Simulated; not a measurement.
LiIn:
```xyz
4
Lattice="0.0000 3.4513 3.4513 3.4513 0.0000 3.4513 3.4513 3.4513 0.0000" Properties=species:S:1:pos:R:3 pbc="T T T"
Li     3.4513     3.4513     3.4513
Li     5.1770     5.1770     5.1770
In     0.0000     0.0000     0.0000
In     1.7257     1.7257     1.7257
```

Relaxed with PBE.

**Question.** Which orbitals make up the states near the Fermi level in PBE in a plane-wave PAW code?

**Answer.** Within 0.5 eV of the Fermi level: In 5p 44 %, In 5s 29 %, Li 2s 19 %, outside the projected shells 8 %. Projections are on Löwdin-orthogonalised atomic valence shells; empty p or d shells of many metals are not among them.

**Question.** Tabulate the density of states.

**Answer.** States/eV per cell of 4 atoms, in 0.25 eV bins, energy from the Fermi level.

```csv
E (eV),total,In 5p,In 5s,Li 2s
-7.85,0.82,0.17,0.47,0.16
-7.60,1.08,0.27,0.64,0.15
-7.35,1.25,0.35,0.76,0.12
-7.10,1.06,0.34,0.64,0.07
-6.85,0.86,0.30,0.51,0.04
-6.60,0.67,0.25,0.39,0.02
-6.35,0.37,0.15,0.21,0.01
-6.10,0.09,0.04,0.05,0.00
-5.85,0.44,0.19,0.24,0.01
-5.60,0.74,0.34,0.38,0.02
-5.35,1.65,0.84,0.67,0.11
-5.10,1.07,0.55,0.43,0.06
-4.85,0.76,0.40,0.31,0.03
-4.60,0.60,0.32,0.25,0.02
-4.35,0.49,0.26,0.20,0.02
-4.10,0.40,0.22,0.17,0.01
-3.85,0.34,0.18,0.14,0.01
-3.60,0.38,0.23,0.12,0.02
-3.35,1.58,1.20,0.14,0.19
-3.10,1.49,1.14,0.16,0.14
-2.85,1.55,1.22,0.16,0.12
-2.60,1.89,1.57,0.15,0.10
-2.35,1.76,1.48,0.14,0.08
-2.10,1.61,1.36,0.13,0.06
-1.85,1.45,1.23,0.12,0.05
-1.60,1.30,1.11,0.10,0.03
-1.35,1.16,1.00,0.08,0.02
-1.10,1.03,0.90,0.07,0.01
-0.85,0.86,0.76,0.05,0.01
-0.60,0.55,0.48,0.05,0.00
-0.35,0.37,0.32,0.03,0.00
-0.10,0.43,0.25,0.09,0.07
0.15,1.29,0.45,0.41,0.34
0.40,2.29,0.85,0.76,0.42
0.65,2.51,1.01,0.79,0.36
0.90,2.09,0.94,0.58,0.26
1.15,1.55,0.72,0.28,0.17
1.40,2.19,1.19,0.32,0.19
1.65,1.76,0.95,0.26,0.19
1.90,1.46,0.78,0.22,0.16
2.15,1.49,0.77,0.20,0.15
2.40,1.71,0.74,0.16,0.24
2.65,1.76,0.79,0.15,0.26
2.90,1.63,0.69,0.13,0.28
3.15,1.93,0.78,0.16,0.34
3.40,1.90,0.67,0.16,0.32
```

Space group Fd-3m. The workflow started from a Materials Project entry (that database holds measured and hypothetical structures alike); the Crystallography Open Database files this formula in space group No. 227, but the cells were not matched. Its standing as an ambient phase is unchecked. The PBE relaxation kept the symmetry of its start; whether a distortion lowers the energy is not shown. Scalar-relativistic: spin–orbit coupling is off unless named, which matters more the heavier the elements.

Potentials: the later of the program's two PAW sets.
